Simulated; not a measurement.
**Ba2CuClO2 squeezed and stretched**

A database entry relaxed whole under r2SCAN (R-3m):

```yaml
crystal:
  lattice:
    - [2.14111, 1.23617, 9.46034]
    - [-2.14111, 1.23617, 9.46034]
    - [0.00000, -2.47234, 9.46034]
  atoms:
    - { symbol: Ba, position: [0.25439, 0.25439, 0.25439] }
    - { symbol: Ba, position: [0.74561, 0.74561, 0.74561] }
    - { symbol: Cu, position: [0.50000, 0.50000, 0.50000] }
    - { symbol: Cl, position: [0.00000, 0.00000, 0.00000] }
    - { symbol: O, position: [0.43702, 0.43702, 0.43702] }
    - { symbol: O, position: [0.56298, 0.56298, 0.56298] }
```

The cell was scaled uniformly, its shape held, and the atoms relaxed at each volume with plane-wave PAW DFT (r2SCAN, 500 eV, 8×8×8 Γ-centred mesh, fermi-dirac occupations of width 0.020 eV; no spin, no spin-orbit coupling). One row is withheld.

```csv
volume (Å³/atom),energy over the lowest (meV/atom),pressure (GPa),gap over mesh and path (eV)
23.537,14.9,3.39,2.586
24.038,6.3,2.12,2.591
24.539,1.5,0.99,2.594
25.039,0.0,-0.01,2.594
25.540,1.5,-0.90,2.593
26.041,?,?,?
26.542,11.9,-2.39,2.586
```

Problem. Fit the pressures of the other rows to the third-order Birch-Murnaghan form.

Solution. With f = [(V₀/V)^(2/3) − 1]/2 and P = 3B₀f(1 + 2f)^(5/2)[1 + 3(B₀′ − 4)f/2], least squares gives V₀ = 25.03 Å³ an atom, B₀ = 47.2 GPa and B₀′ = 4.9; the rows miss the fit by less than 0.01 GPa. The slope of the energies differs from these pressures by less than 0.05 GPa.

Problem. How does the gap move with volume?

Solution. A parabola in ln(V/V₀) through the other rows has the slope dE_g/d ln V = -0.0 eV at V₀, so by B₀ the gap moves by +0 meV a GPa at this fixed shape: it hardly moves.

Problem. What does the withheld row hold?

Solution. The fit gives -1.69 GPa at 26.041 Å³; the run gave -1.69 GPa and 5.5 meV an atom. Its gap is 2.590 eV, against 2.590 eV from the parabola.

Caveats: the shape of the cell was held, so B₀ is an upper bound where the axes differ in stiffness; 0 K, fixed nuclei; the symmetry was kept, and this need not be the phase that is stable at 0 K; one mesh for all volumes; r2SCAN gaps lie as a rule under measured ones; the slope of the gap can be off by tens of per cent, more where shallow d levels or spin-orbit coupling act on the edges; pressure is positive in compression.

Time and hardware: 8 timed runs behind this (inputs of 6 atoms) needed 84 s to 2.9 min of wall time each (median 2.6 min), on 2 threads of Arm Neoverse V2. Launch command: `dft run input.yaml --threads 2 --pin off --max-ram 5632MiB --backend cpu --events-out ev --progress --plain --runs-dir out`. The hosts were shared, and the program was a development build.
